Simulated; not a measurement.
CdSe and its competing phases

Computed with DFT PBE, scalar-relativistic, plane waves, PAW. All cells share a 420 eV cutoff and Γ-centred k meshes spaced at most about 0.3 Å⁻¹ (about 0.25 or finer for metals, 2π included). No spin polarisation.

Formation energies are uncorrected and refer to the elements' standard structures at the same level.

All energies are static (0 K, no zero-point motion). The reference form of Se is held partly by dispersion forces, which this level lacks.

The competitors are the elements and 2 reference phases of this chemical system (from databases or known types: CdSe, CdSe2), relaxed at the same level; other known phases may be missing.

The candidate was reached from: ordered vacancies on the anion sites of fluorite.

```
Cd Se
1.0
     4.09429    0.00000    0.00000
     0.00000    4.09429    0.00000
     0.00000    0.00000    7.35630
Cd Se
2 2
Direct
  0.00000 0.50000 0.00000
  0.50000 0.00000 0.50000
  0.50000 0.50000 0.25000
  0.50000 0.50000 0.75000
```

**Question.** Is it stable, and against what?

**Answer.** Not the lowest form: another structure of the same formula lies lower. Its formation energy is -0.323 eV/atom. The lowest competing phase at this composition is this:

| phase | space group | source | share of atoms | ΔE_f (eV/atom) |
| --- | --- | --- | --- | --- |
| CdSe | F-43m (No. 216) | Materials Project | 1.0000 | -0.633 |

The candidate lies 0.31 eV/atom above this phase. The candidate matches no cell in the subsets of the Crystallography Open Database and the Materials Project at hand. A phase this far over the hull is unlikely to be made. The Crystallography Open Database lists this formula in another space group (No. 186).
